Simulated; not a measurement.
# From formation energies to a reaction energy: Mg3SeS2

All numbers below come from an electronic-structure code, DFT PBE, scalar-relativistic, plane waves, PAW. Settings: cutoff 420 eV, Γ-centred meshes spaced at most about 0.3 Å⁻¹, and about 0.25 Å⁻¹ or finer for metals (2π included), Gaussian smearing. No spin polarisation.

Formation energies are uncorrected and refer to the elements' standard structures at the same level.

Temperature and zero-point effects are left out. The reference forms of S and Se are held partly by dispersion forces, which this level lacks.

A trial structure of Mg3SeS2 (reached from: LaGa2Pt3 type (P6/mmm); relaxed: space group P6/mmm (No. 191), a = 6.539 Å, c = 3.388 Å) has a formation energy of -0.801 eV/atom. At its composition the lowest mixture among the elements and 8 reference phases computed alike (others may be missing) consists of these:

| phase | source | ΔE_f (eV/atom) |
| --- | --- | --- |
| MgS (Fm-3m) | textbook type | -1.444 |
| MgSe (P6_3mc) | Materials Project | -1.261 |

Question: Write the balanced decomposition and find its energy per atom, per formula unit and per mole of formula units.

Answer: Balancing Mg, Se and S gives Mg3SeS2 → 2 MgS + MgSe. The left side holds 6 atoms, and the products take 4/6 (MgS) and 2/6 (MgSe) of them. The mixture therefore lies at 4/6 × (-1.444) + 2/6 × (-1.261) = -1.383 eV/atom. The reaction energy is -1.383 − (-0.801) = -0.582 eV/atom. Times 6 atoms that is -3.492 eV per Mg3SeS2, and times 96.485 it is -337 kJ per mole of Mg3SeS2. Decomposition is downhill, so the trial structure is unstable against this mixture.
